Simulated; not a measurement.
A run. Input:

Input:
```yaml
crystal:
  lattice:
    - [1.526518274, 0.8813357364, 5.756005]
    - [-1.526518274, 0.8813357364, 5.756005]
    - [0.0, -1.7626714728, 5.756005]
  atoms:
    - { symbol: Pd, position: [0.0, 0.0, 0.0], spin: 0.0 }
    - { symbol: Co, position: [0.5, 0.5, 0.5], spin: 3.0 }
    - { symbol: O, position: [0.1066, 0.1066, 0.1066], spin: 0.0 }
    - { symbol: O, position: [0.8934, 0.8934, 0.8934], spin: 0.0 }
kpoints:
  mp_grid: { grid: [9, 9, 9] }
basis: { xc_grid: 2 }
hamiltonian:
  xc: pbesol
  pseudopotentials: { kind: paw }
magnetization: { spin_polarized: true }
scf:
  occupations: { method: gaussian, width: 0.05 }
relax:
  f_tol: 0.02
  max_steps: 150
  cell: {}
output: { eigenvalues: true, populations: true }
```

Output (shortened):

```
basis.fft_grid_basis auto: the FFT boxes are laid along the combinations [[1, 0, -1], [0, 1, -1], [0, 0, 1]] of the cell's own vectors, 3.053, 3.053 and 6.020 …
Pseudopotential: Pd, paw, valence charge 18
Pseudopotential: Co, paw, valence charge 17
Pseudopotential: O, paw, valence charge 6
Functional definition: PBEsol
Crystal: 4 atoms, lattice volume = 46.464 Å³
Basis set: ecut = 420 eV, 901 PW (Γ), FFT grids on a1−a3, a2−a3, a3, exchange–correlation on 48×48×90 points (8 copies of the dense FFT grid, shifted against one another)
Bands: 30, of which v1, the nominal top of the filled ones, is band 24 counted from 1 (23 counted from 0)
Symmetry: 12 space group operations
Space group: R-3m (ITA 166), of the structure as read, at distance tolerance 3.6e-5 Å
k-points: 85 of 729
Starting moments: Σ|m| = 3 μB on 1 of 4 sites
Mixer restart at iter 1: flushing history
spin=Collinear: Kerker preconditioning applied to the charge; magnetization (m = ρ↑ − ρ↓) channel mixes plain (no charge-response kernel on spin).
Mixer restart at iter 5: flushing history
WARN: the starting moments were not kept: the SCF closed with an absolute magnetisation of 5.4e-6 μB, where they sum to 3 μB in size (1 site) …
SCF 1 converged in 19 iterations: F = -13118.652063 eV  dr2 = 1.77e-9
relax step   1: F+E_penalty+E_count = -13118.65206266 eV  Δ(F+E_penalty+E_count) = +0.000e0 eV  max|allowed force component| = 4.189e0 eV/Å  Δτ_max = 0.0000 Å  P = -13.749 GPa  Ω = 46.464 Å³  (19 SCF iters, dr2 threshold 1.00e-7 eV, accepted)
Crystal: 4 atoms, lattice volume = 42.676 Å³
Basis set: ecut = 420 eV, 817 PW (Γ), FFT grids on a1−a3, a2−a3, a3, exchange–correlation on 48×48×90 points (8 copies of the dense FFT grid, shifted against one another)
Starting moments: Σ|m| = 3 μB on 1 of 4 sites; this step starts from the density that it was given
spin=Collinear: Kerker preconditioning applied to the charge; magnetization (m = ρ↑ − ρ↓) channel mixes plain (no charge-response kernel on spin).
the starting moments were not kept: the SCF closed with an absolute magnetisation of 1.3e-5 μB, where they sum to 3 μB in size (1 site) …
SCF 2 converged in 13 iterations: F = -13119.533523 eV  dr2 = 2.52e-8
relax step   2: F+E_penalty+E_count = -13119.53352332 eV  Δ(F+E_penalty+E_count) = -8.815e-1 eV  max|allowed force component| = 2.573e0 eV/Å  Δτ_max = 0.0333 Å  P = -8.622 GPa  Ω = 42.676 Å³  energy of the carried Pulay correction = +1.516e-2 eV  (13 SCF …
Crystal: 4 atoms, lattice volume = 38.342 Å³
Basis set: ecut = 420 eV, 733 PW (Γ), FFT grids on a1−a3, a2−a3, a3, exchange–correlation on 48×48×90 points (8 copies of the dense FFT grid, shifted against one another)
spin=Collinear: Kerker preconditioning applied to the charge; magnetization (m = ρ↑ − ρ↓) channel mixes plain (no charge-response kernel on spin).
the starting moments were not kept: the SCF closed with an absolute magnetisation of 1.2e-5 μB, where they sum to 3 μB in size (1 site) …
SCF 3 converged in 12 iterations: F = -13119.790824 eV  dr2 = 1.21e-8
relax step   3: F+E_penalty+E_count = -13119.79082408 eV  Δ(F+E_penalty+E_count) = -2.573e-1 eV  max|allowed force component| = 5.474e-1 eV/Å  Δτ_max = 0.0768 Å  P = +14.486 GPa  Ω = 38.342 Å³  energy of the carried Pulay correction = +3.418e-2 eV  (12 SCF …
Crystal: 4 atoms, lattice volume = 40.543 Å³
Basis set: ecut = 420 eV, 793 PW (Γ), FFT grids on a1−a3, a2−a3, a3, exchange–correlation on 48×48×90 points (8 copies of the dense FFT grid, shifted against one another)
spin=Collinear: Kerker preconditioning applied to the charge; magnetization (m = ρ↑ − ρ↓) channel mixes plain (no charge-response kernel on spin).
Mixer restart at iter 4: flushing history
the starting moments were not kept: the SCF closed with an absolute magnetisation of 4.6e-6 μB, where they sum to 3 μB in size (1 site) …
SCF 4 converged in 13 iterations: F = -13119.870705 eV  dr2 = 3.46e-8
relax step   4: F+E_penalty+E_count = -13119.87070545 eV  Δ(F+E_penalty+E_count) = -7.988e-2 eV  max|allowed force component| = 3.262e-2 eV/Å  Δτ_max = 0.0002 Å  P = -0.004 GPa  Ω = 40.543 Å³  energy of the carried Pulay correction = +2.429e-2 eV  (13 SCF …
Crystal: 4 atoms, lattice volume = 40.410 Å³
the starting moments were not kept: the SCF closed with an absolute magnetisation of 8.4e-6 μB, where they sum to 3 μB in size (1 site) …
SCF 5 converged in 9 iterations: F = -13119.874231 eV  dr2 = 2.48e-7
relax step   5: F+E_penalty+E_count = -13119.87423079 eV  Δ(F+E_penalty+E_count) = -3.525e-3 eV  max|allowed force component| = 2.640e-2 eV/Å  Δτ_max = 0.0058 Å  P = +0.219 GPa  Ω = 40.410 Å³  energy of the carried Pulay correction = +2.487e-2 eV  (9 SCF …
Crystal: 4 atoms, lattice volume = 40.424 Å³
the starting moments were not kept: the SCF closed with an absolute magnetisation of 1.1e-5 μB, where they sum to 3 μB in size (1 site) …
SCF 6 converged in 9 iterations: F = -13119.874451 eV  dr2 = 3.95e-10
relax step   6: F+E_penalty+E_count = -13119.87445059 eV  Δ(F+E_penalty+E_count) = -2.198e-4 eV  max|allowed force component| = 7.596e-4 eV/Å  Δτ_max = 0.0002 Å  P = -0.015 GPa  Ω = 40.424 Å³  energy of the carried Pulay correction = +2.481e-2 eV  (9 SCF …
Crystal: 4 atoms, lattice volume = 40.424 Å³
Basis set: ecut = 420 eV, 793 PW (Γ), FFT grids on a1−a3, a2−a3, a3, exchange–correlation on 40×40×90 points (8 copies of the dense FFT grid, shifted against one another)
the starting moments were not kept: the SCF closed with an absolute magnetisation of 7.0e-8 μB, where they sum to 3 μB in size (1 site) …
SCF 7 converged in 12 iterations: F = -13119.863643 eV  dr2 = 2.28e-12
relax step   7: F+E_penalty+E_count = -13119.86364257 eV  Δ(F+E_penalty+E_count) = +1.081e-2 eV  max|allowed force component| = 5.421e-4 eV/Å  Δτ_max = 0.0000 Å  P = -0.434 GPa  Ω = 40.424 Å³  stress off target by 5.62e-1 GPa  SCF on the basis re-selected at …
Crystal: 4 atoms, lattice volume = 40.336 Å³
the starting moments were not kept: the SCF closed with an absolute magnetisation of 8.4e-6 μB, where they sum to 3 μB in size (1 site) …
SCF 8 converged in 9 iterations: F = -13119.864242 eV  dr2 = 5.96e-8
relax step   8: F+E_penalty+E_count = -13119.86424214 eV  Δ(F+E_penalty+E_count) = -5.996e-4 eV  max|allowed force component| = 2.408e-4 eV/Å  Δτ_max = 0.0010 Å  P = +0.001 GPa  Ω = 40.336 Å³  energy of the carried Pulay correction = +4.257e-4 eV  (9 SCF …
Crystal: 4 atoms, lattice volume = 40.336 Å³
the starting moments were not kept: the SCF closed with an absolute magnetisation of 3.5e-7 μB, where they sum to 3 μB in size (1 site) …
SCF 9 converged in 8 iterations: F = -13119.863847 eV  dr2 = 1.94e-11
relax step   9: F+E_penalty+E_count = -13119.86384676 eV  Δ(F+E_penalty+E_count) = +3.954e-4 eV  max|allowed force component| = 1.096e-4 eV/Å  Δτ_max = 0.0000 Å  P = -0.013 GPa  Ω = 40.336 Å³  stress off target by 1.61e-2 GPa  SCF on the basis re-selected at …
the relaxation's final electronic state is not compared with the one that a single-point calculation of its input finds at the relaxed geometry …
SCF converged after 8 iterations
Magnetization: 0.0000 μB (23.5000 up, 23.5000 down)
Absolute magnetization: 0.0000 μB (∫|ρ↑−ρ↓|, with the PAW one-centre terms)
Spin contamination: 0.0000 ħ² per cell (⟨S²⟩ above its minimum at these occupations)
Per-site moments (μB) at R_I (Å): [(1.4955023486820174e-7, 0.8190684665538059), (1.2112236901918146e-7, 0.7773456116482874), (-6.901150844411468e-9, 0.7773456116482874), (-6.901150886525714e-9, 0.7773456116482882)]
Free energy (F): -13119.863847 eV
Harris-Foulkes:  -13119.863847 eV  (|F-HF|=2.18e-11)
Internal energy: -13119.861972 eV  (E = F + TS)
E sigma→0 (E₀):  -13119.862910 eV
Entropy (-TS):   -0.001874 eV (-0.469 meV/atom)
Fermi energy:    15.350737 eV
--- Per-component energies (eV) ---
  E_band       = -479.140919
  E_kinetic    = 1313.593780
  E_local      = -5957.096959  (includes V_loc(G=0)·N_el)
  E_nonlocal   = 772.916966
  E_hartree    = 2437.044587
  E_xc         = -469.429184
  E_vxc        = -600.554456  (∫ρ·V_xc dr)
  E_paw        = -5469.217120  (= ΣΔE_a)
  E_vpaw       = -882.094562  (= ΣTr[D̂ρ^β])
  E_aug_tail   = 0.004941  (compensation charges beyond the density's cutoff)
  E_ewald      = -5748.240503
  E_core_change = 0.561519  (= ΣΔE_core)
  E_smearing   = -0.001874  (= −TS)
  E_closure    = 0.000000  (closes the sum)
  Σ components = -13119.863847   (vs F -13119.863847, Δ=0.00e0)
--- Forces (eV/Å), atoms counted from 1 ---
  atom   1  Pd     0.00000000     0.00000000     0.00000000
  atom   2  Co     0.00000000     0.00000000     0.00000000
  atom   3  O      0.00000000     0.00000000    -0.00010960
  atom   4  O      0.00000000     0.00000000     0.00010960
  max |Σ_I F_I| component: 0.0 eV/Å
--- Stress (GPa, compression-positive) ---
       -0.016128       0.000000       0.000000
        0.000000      -0.016128       0.000000
        0.000000       0.000000      -0.006747
  P = ⅓ Tr σ = -0.0130 GPa (-0.130 kbar)
--- Band table (eV; the first three rows and the last of 170) ---
  k-point 0 ↑: bands = ["-80.0067", "-69.3638", "-43.4361", "-43.4361", "-43.3727", "-35.4834", "-34.7976", "-34.7976", "-6.0677", "-4.0187", "6.2482", "8.8037", "8.8037", "9.8096", "11.0747", "12.2402", "12.2402", "12.4539", "12.4539", "13.4229", "13.4229", …
  k-point 1 ↑: bands = ["-80.0058", "-69.3608", "-43.4459", "-43.4384", "-43.3711", "-35.4799", "-34.8264", "-34.8047", "-5.9157", "-4.0105", "6.4132", "8.4615", "8.8800", "10.0405", "11.3391", "11.5790", "11.8179", "12.3494", "12.7015", "13.2159", "13.4187", …
  k-point 2 ↑: bands = ["-80.0034", "-69.3530", "-43.4708", "-43.4442", "-43.3672", "-35.4710", "-34.8990", "-34.8227", "-5.5034", "-3.9985", "6.8361", "7.9266", "9.0749", "9.7291", "10.9652", "11.1639", "11.5427", "12.4082", "12.8708", "13.3086", "13.4132", …
  k-point 84 ↓: bands = ["-80.0058", "-69.3608", "-43.4459", "-43.4384", "-43.3711", "-35.4800", "-34.8264", "-34.8047", "-5.7449", "-4.2844", "7.6482", "8.2124", "8.9901", "9.6783", "10.3991", "10.8894", "11.3339", "12.3277", "12.6903", "13.5061", "13.6205", …
--- Relaxed structure (7 steps of the walk, 7 accepted, 2 SCFs on fresh bases) ---
  F+E_penalty+E_count = -13119.86384676 eV   max|allowed force component| = 1.096e-4 eV/Å   (the final SCF, on the basis selected at the relaxed cell)
  cell:  # Å, volume = 40.3358 Å³
    - [1.4072063290965082, 0.8124509529092138, 5.88010128039437]
    - [-1.4072063290965082, 0.8124509529092138, 5.88010128039437]
    - [-2.4113329309392953e-17, -1.6249019058184275, 5.88010128039437]
  atoms:
    - { symbol: Pd, position: [-2.0091753174604193e-19, -2.0091753174604243e-19, -2.0091753174604186e-19] }
    - { symbol: Co, position: [0.49999999999999994, 0.49999999999999994, 0.49999999999999994] }
    - { symbol: O, position: [0.11256158300081474, 0.11256158300081474, 0.11256158300081474] }
    - { symbol: O, position: [0.8874384169991852, 0.8874384169991852, 0.8874384169991852] }
--- Löwdin populations: 4 sites ---
  site symbol       q [e]    m [muB]
     0     Pd     17.0626     0.0000
     1     Co     16.0040     0.0000
     2      O      6.7296     0.0000
     3      O      6.7296     0.0000
  spilling = 0.010090 (of n_electrons = 47.000000)
```

Cost: very roughly 2.4 core-minutes on shared cores.

Symmetry was held in the PBEsol relaxation. The workflow began spin-polarised and lost its moments. No Hubbard U is applied. Spin–orbit coupling is left out wherever it is not named.

Potentials: the later of the program's two PAW sets.

The program is a plane-wave DFT code.
